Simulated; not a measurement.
LaGe2Ru2:
```cif
data_Ge2LaRu2
_chemical_formula_sum 'La1 Ge2 Ru2'
_space_group_name_H-M_alt 'P 1'
_space_group_IT_number 1
_cell_length_a 5.94368
_cell_length_b 5.94368
_cell_length_c 5.94368
_cell_angle_alpha 137.326
_cell_angle_beta 137.326
_cell_angle_gamma 61.937
loop_
_space_group_symop_operation_xyz
  'x, y, z'
loop_
_atom_site_label
_atom_site_type_symbol
_atom_site_fract_x
_atom_site_fract_y
_atom_site_fract_z
_atom_site_occupancy
La1 La 0.00000 0.00000 0.00000 1
Ge1 Ge 0.63578 0.63578 0.00000 1
Ge2 Ge 0.36422 0.36422 0.00000 1
Ru1 Ru 0.25000 0.75000 0.50000 1
Ru2 Ru 0.75000 0.25000 0.50000 1
```

Relaxed with PBE.

Question: Which orbitals make up the states near the Fermi level in DFT-PBE with PAW potentials?

Answer: Within 0.5 eV of the Fermi level: Ru 4d 51 %, La 5d 22 %, Ge 4p 15 %. Projections are on Löwdin-orthogonalised atomic valence shells; empty p or d shells of many metals are not among them.

Question: Tabulate the density of states.

Answer: States/eV per cell of 5 atoms, in 0.25 eV bins, energy from the Fermi level.

| E (eV) | total | Ru 4d | La 4f | Ge 4p |
|---|---|---|---|---|
| -7.85 | 1.81 | 0.34 | 0.01 | 0.10 |
| -7.60 | 0.29 | 0.05 | 0.00 | 0.02 |
| -7.35 | 0.00 | 0.00 | 0.00 | 0.00 |
| -7.10 | 0.00 | 0.00 | 0.00 | 0.00 |
| -6.85 | 0.00 | 0.00 | 0.00 | 0.00 |
| -6.60 | 0.00 | 0.00 | 0.00 | 0.00 |
| -6.35 | 0.00 | 0.00 | 0.00 | 0.00 |
| -6.10 | 0.00 | 0.00 | 0.00 | 0.00 |
| -5.85 | 0.00 | 0.00 | 0.00 | 0.00 |
| -5.60 | 0.00 | 0.00 | 0.00 | 0.00 |
| -5.35 | 0.00 | 0.00 | 0.00 | 0.00 |
| -5.10 | 0.09 | 0.03 | 0.00 | 0.04 |
| -4.85 | 1.10 | 0.37 | 0.00 | 0.46 |
| -4.60 | 3.15 | 1.12 | 0.01 | 1.26 |
| -4.35 | 3.08 | 1.05 | 0.01 | 1.29 |
| -4.10 | 2.73 | 0.92 | 0.01 | 1.16 |
| -3.85 | 3.71 | 1.70 | 0.02 | 1.36 |
| -3.60 | 3.80 | 2.12 | 0.02 | 1.19 |
| -3.35 | 4.40 | 2.25 | 0.02 | 1.54 |
| -3.10 | 4.96 | 2.78 | 0.02 | 1.47 |
| -2.85 | 6.67 | 3.84 | 0.04 | 1.96 |
| -2.60 | 7.53 | 4.77 | 0.06 | 1.89 |
| -2.35 | 6.05 | 3.72 | 0.05 | 1.41 |
| -2.10 | 3.01 | 1.97 | 0.03 | 0.65 |
| -1.85 | 5.01 | 3.71 | 0.04 | 0.68 |
| -1.60 | 5.55 | 4.08 | 0.05 | 0.67 |
| -1.35 | 7.23 | 5.59 | 0.06 | 0.66 |
| -1.10 | 6.93 | 5.58 | 0.08 | 0.53 |
| -0.85 | 5.80 | 4.58 | 0.09 | 0.54 |
| -0.60 | 5.38 | 4.20 | 0.08 | 0.50 |
| -0.35 | 3.45 | 2.14 | 0.06 | 0.49 |
| -0.10 | 2.56 | 1.36 | 0.07 | 0.36 |
| 0.15 | 2.21 | 0.93 | 0.09 | 0.40 |
| 0.40 | 2.37 | 0.89 | 0.14 | 0.39 |
| 0.65 | 1.89 | 0.67 | 0.18 | 0.28 |
| 0.90 | 2.37 | 0.84 | 0.25 | 0.36 |
| 1.15 | 3.64 | 1.73 | 0.34 | 0.46 |
| 1.40 | 4.92 | 2.53 | 0.53 | 0.74 |
| 1.65 | 5.59 | 2.33 | 1.28 | 0.76 |
| 1.90 | 3.40 | 0.66 | 1.72 | 0.32 |
| 2.15 | 12.81 | 0.72 | 10.71 | 0.40 |

Space group I4/mmm. The workflow started from a Materials Project entry (that database holds measured and hypothetical structures alike); the Crystallography Open Database copy checked does not list it. Whether it is the stable phase at ambient conditions was not checked. The PBE relaxation kept the symmetry of its start; whether a distortion lowers the energy is not shown. The run is not spin-polarised. Spin–orbit coupling is left out wherever it is not named.

Potentials: the later of the program's two PAW sets.
